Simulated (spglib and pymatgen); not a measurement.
Space group Pnma (No. 62); a = 9.027 Å, b = 6.787 Å, c = 11.645 Å, α = β = γ = 90.00°

```csv
atom,site,symmetry,x,y,z
Ba,4c,.m.,0.1593,0.7500,0.0950
Ba,4c,.m.,0.0145,0.2500,0.3072
Si,8d,1,0.1950,0.0740,0.8560
Si,4c,.m.,0.1991,0.2500,0.0331
Si,4c,.m.,0.0857,0.7500,0.4104
```

The cell is strained by +3 % along [111]; perpendicular directions and fractional coordinates are kept.

Question: What space group results, and how do the sites split?

Answer: Triclinic, point group -1 (order 2, from 8), Pearson symbol aP24. (No energy is implied.) Sites in one of the equivalent settings:

Space group P-1 (No. 2); a = 6.8234 Å, b = 9.1116 Å, c = 11.8265 Å, α = 88.64°, β = 88.97°, γ = 89.20°

```tsv
atom	site	symmetry	x	y	z
Ba	2i	1	0.7500	0.1593	0.0950
Ba	2i	1	0.2500	0.3407	0.5950
Ba	2i	1	0.2500	0.0145	0.3072
Ba	2i	1	0.2500	0.5145	0.1928
Si	2i	1	0.4260	0.1950	0.8560
Si	2i	1	0.5740	0.3050	0.3560
Si	2i	1	0.0740	0.6950	0.6440
Si	2i	1	0.0740	0.1950	0.8560
Si	2i	1	0.2500	0.6991	0.4669
Si	2i	1	0.2500	0.1991	0.0331
Si	2i	1	0.7500	0.0857	0.4104
Si	2i	1	0.7500	0.5857	0.0896
```

Structure: Materials Project mp-1477, relaxed with DFT. Worked out with spglib and pymatgen to 0.01 Å.
